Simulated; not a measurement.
A 4-atom cell of Zn2SeS (P-4m2) from a materials database, relaxed with r2SCAN, was run under altered settings. All numbers are computed, without spin polarisation but where a row says otherwise.

```xyz
4
Lattice="3.9091 0.0000 0.0000 0.0000 3.9091 0.0000 0.0000 0.0000 5.5226" Properties=species:S:1:pos:R:3 pbc="T T T"
Zn    1.9545    0.0000    4.2133
Zn    0.0000    1.9545    1.3094
Se    0.0000    0.0000    2.7613
S     1.9545    1.9545    0.0000
```

The base run's other keys:
```yaml
kpoints:
  mp_grid: { grid: [4, 4, 2] }
hamiltonian:
  xc: hse06
scf:
  occupations: { method: fixed }
  n_extra_bands: 5
```

It takes 15 iterations with 1675 plane waves at 420 eV and 12 k points, and leaves a mean stress of +1.49 GPa. The gap over this mesh is 2.773 eV. It ran on 4 threads of Arm Neoverse N1 (shared host).

Outcomes, with energy and stress as changes against the base:
```csv
setting,outcome,ΔF (meV/atom),Δ mean stress (GPa),gap on the mesh (eV),iterations,wall time
scf.exx.ecutfock_ratio: 1,converged,+5.3,0.0,2.773,15,21 s
"PBE hybrid, exx coeff 0.05, omega 0.5 1/Å",converged,–,+0.8,1.743,11,22 s
"PBE hybrid, exx coeff 1.0, omega 0.2078 1/Å",converged,–,-1.3,6.481,26,36 s
scf.occupations: cold 0.05,converged,0.0,0.0,2.773,15,23 s
```
A dash marks a value that wasn't obtained or can't be compared. Stress is positive in compression. The base took 24 s. The base's mesh is coarse for a hybrid, so its own values aren't converged.

- scf.exx.ecutfock_ratio: 1. The free energy moves by +5.3 meV an atom, the mean stress by 0.0 GPa and the gap on the mesh by 0.000 eV (to 2.773). 
- PBE hybrid, exx coeff 0.05, omega 0.5 1/Å. That is 5 % exact exchange, screened with ω = 0.5 1/Å, against HSE06's 25 % screened at 0.208 1/Å. The mean stress moves by +0.8 GPa and the gap on the mesh by -1.030 eV (to 1.743). Totals of different functionals aren't comparable.
- PBE hybrid, exx coeff 1.0, omega 0.2078 1/Å. That is 100 % exact exchange, screened with ω = 0.2078 1/Å, against HSE06's 25 % screened at 0.208 1/Å. The mean stress moves by -1.3 GPa and the gap on the mesh by +3.708 eV (to 6.481). Totals of different functionals aren't comparable. The program warns that on this mesh the truncation of the exchange isn't bounded, so part of the change can be an error of the mesh.

Within 1 meV an atom, 0.1 GPa and 0.005 eV of the base stay: scf.occupations: cold 0.05.

The runs are scalar-relativistic, without spin-orbit coupling.

The stress of a hybrid is loosely converged in these runs.

The meshes of the hybrids are coarse, so their gaps aren't converged to the digits shown.
